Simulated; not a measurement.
An input:

Input:
```yaml
crystal:
  lattice:
    - [6.1267245387, 1.5196318308, 0.0]
    - [-6.1267245387, 1.5196318308, 0.0]
    - [-1.3876003397, 0.0, 5.6403288369]
  atoms:
    - { symbol: Ga, position: [0.3412837125, 0.6587162875, 0.6856883561] }
    - { symbol: Ga, position: [0.6587162875, 0.3412837125, 0.3143116439] }
    - { symbol: Ga, position: [0.9094716474, 0.0905283526, 0.2052402429] }
    - { symbol: Ga, position: [0.0905283526, 0.9094716474, 0.7947597571] }
    - { symbol: O, position: [0.5037560194, 0.4962439806, 0.7437654176] }
    - { symbol: O, position: [0.4962439806, 0.5037560194, 0.2562345824] }
    - { symbol: O, position: [0.826652239, 0.173347761, 0.4364189215] }
    - { symbol: O, position: [0.173347761, 0.826652239, 0.5635810785] }
    - { symbol: O, position: [0.1641709327, 0.8358290673, 0.109101509] }
    - { symbol: O, position: [0.8358290673, 0.1641709327, 0.890898491] }
kpoints:
  mp_grid: { grid: [9, 9, 5] }
hamiltonian:
  xc: r2scan
  pseudopotentials: { paw: { folder: ./paw }, kind: paw }
scf:
  occupations: { method: gaussian, width: 0.01 }
relax:
  f_tol: 0.01
  max_steps: 60
  cell: { stress_tol: 0.03 }
output: { eigenvalues: true }
```

Q: How many symmetry operations and irreducible k-points will the run report?

A: 4 operations, 115 of 405 k-points.

Q: With a cutoff of 500 eV, how many plane waves at Γ?

A: 2667.

It took about 6 core-minutes (a rough figure) on shared server cores.

Space group C2/m. The cell was relaxed with r²SCAN under the symmetry of its start.

Potentials: the earlier of the program's two PAW sets. The files were generated under PBE; for other functionals the program regenerates the frozen cores, and for LDA and PBEsol the local potential too.

The program is a plane-wave DFT code.
